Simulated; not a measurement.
The computed numbers are results of PBEsol, scalar-relativistic (no spin polarisation) in a plane-wave PAW code at 600 eV, 6×6×6 k-mesh, Gaussian smearing of 0.05 eV; PAW files: the program's generated set soft_2.

The calculation on XAs, where X is one element, gave:

| Quantity | Value |
| --- | --- |
| Space group | F-43m (No. 216) |
| Conventional cell | a = 6.958 Å, b = 6.958 Å, c = 6.958 Å, α = 90.00°, β = 90.00°, γ = 90.00° |
| Volume | 42.11 Å³/atom |
| Band gap | 0.99 eV |
| Smallest direct gap | 1.37 eV |
| f electrons (orthogonalised atomic orbitals) | X 0.35 |
| Formation energy from the elements (0 K, uncorrected) | -0.93 eV/atom |
| Bulk modulus (Birch–Murnaghan) | 41 GPa |
| Pressure derivative B0′ | 3.9 |
| Shear modulus (Hill) | 2.9 GPa |
| Young's modulus | 8.5 GPa |
| Poisson's ratio | 0.47 |
| Elastically stable | barely (least eigenvalue 1.9 GPa), so the shear moduli are uncertain |

Sites: X on 4a, As on 4d.

Task: Which element is X?
A. Pa
B. Fr
C. Ac
D. Ra

Result: C. X is Ac, so the compound is AcAs.

The structure was built from a prototype; whether the compound forms in it isn't claimed.

Kohn–Sham gaps of semilocal functionals lie under measured ones, often by a third or more. Spin–orbit coupling, which matters for such heavy elements, is left out.

Wall-clock times with 2 atoms in the input, where recorded: PBEsol single point (5 runs), 3 to 17 s each; PBEsol elastic-constant run, 57 s. They ran on 4 threads (processor not recorded). The times give a sense of scale, and aren't a controlled comparison. The program was a development build.
